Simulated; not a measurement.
ZrRh3 (I4/mmm), relaxed and computed with several functionals (plane waves, PAW).

```
functional  a (Å)  c (Å)  V (Å³/atom)  ΔH_f (eV/atom)  B₀ by P(V) fit (GPa)
----------  -----  -----  -----------  --------------  --------------------
PBE         3.988  7.858        15.63           -0.56                   204
r²SCAN      3.963  7.800        15.31           -0.60                   221
PBEsol      3.935  7.761        15.02           -0.56                   230
```

Constructed cells (a structure type filled with these elements, in neither database checked): ZrRh3, I4/mmm (Rh on 2b, Rh on 4d, Zr on 2a). All cells were relaxed under the symmetry of their starts (and spin orders); stability against distortions was not tested throughout. Rows with no word on spin ran without spin polarisation. Spin–orbit coupling is left out wherever it is not named.

Potentials: the earlier of the program's two PAW sets. The files were generated under PBE; for other functionals the program regenerates the frozen cores, and for LDA and PBEsol the local potential too.

The program is a plane-wave DFT code.

Formation energies count from the lowest solids of the elements computed at the same level, not from gases.
